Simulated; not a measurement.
**Question.** BeS (wurtzite, space group No. 186) is relaxed with PBEsol in a plane-wave PAW code. What lattice parameters of the conventional cell result?

**Answer.** a = 3.412 Å, c = 5.624 Å.

**Question.** Give the free coordinates with the occupied sites.

**Answer.** In one choice of origin and axes:

```json
[
 {"atom": "Be", "site": "2b", "symmetry": "3m.", "x": "0.6667", "y": "0.3333", "z": "0.4995"},
 {"atom": "S", "site": "2b", "symmetry": "3m.", "x": "0.6667", "y": "0.3333", "z": "0.1255"}
]
```

**Question.** Is it a metal or does it have a gap at this level?

**Answer.** A gap of 3.44 eV, indirect.

Space group P6_3mc (wurtzite). The start of the workflow was typed in or built on a structure type; neither database checked (COD, Materials Project) lists it. COD files the formula under space group No. 216, so this cell is another polymorph or a model. Whether it is the stable phase at ambient conditions was not checked. The cell was relaxed with PBEsol under the symmetry of its start; phonons on a q-mesh show no instability.

Potentials: the earlier of the program's two PAW sets. The files were generated under PBE; for other functionals the program regenerates the frozen cores, and for LDA and PBEsol the local potential too.
